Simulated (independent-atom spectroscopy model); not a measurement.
X-ray reflectivity of ZrO₂ / Ag / Si

Model calculation of the specular X-ray reflectivity by Parratt recursion with Névot-Croce roughness and Henke factors; no beam divergence or background; θ is the grazing angle of incidence, not 2θ. Photon energy 8047.8 eV; layers from the top.

| layer | density (g/cm³) | thickness (nm) | roughness of its top (nm) |
| --- | --- | --- | --- |
| ZrO₂ | 5.13 | 30.1 | 0.3 |
| Ag | 9.72 | 5.25 | 0.69 |
| Si | 2.33 | substrate | 0.42 |

(θ (°), log₁₀ R): (0.080, -0.01), (0.110, -0.01), (0.140, -0.02), (0.170, -0.02), (0.200, -0.03), (0.230, -0.04), (0.260, -0.05), (0.290, -0.09), (0.320, -0.28), (0.350, -0.55), (0.380, -0.59), (0.410, -1.36), (0.440, -0.67), (0.470, -0.96), (0.500, -1.66), (0.530, -1.08), (0.560, -1.14), (0.590, -1.81), (0.620, -1.83), (0.650, -1.48), (0.680, -1.72), (0.710, -2.73), (0.740, -2.31), (0.770, -2.02), (0.800, -2.37), (0.830, -4.38), (0.860, -2.78), (0.890, -2.62), (0.920, -3.20), (0.950, -3.38), (0.980, -2.82), (1.010, -2.99), (1.040, -4.56), (1.070, -3.18), (1.100, -2.79), (1.130, -3.00), (1.160, -4.17), (1.190, -3.31), (1.220, -2.89), (1.250, -3.02)

The reflectivity stays below one half from 0.35° on. Away from its ends the grid shows 8 minima deeper than 0.02 in log₁₀ R, and log₁₀ R is -3.0 at 1.25°.
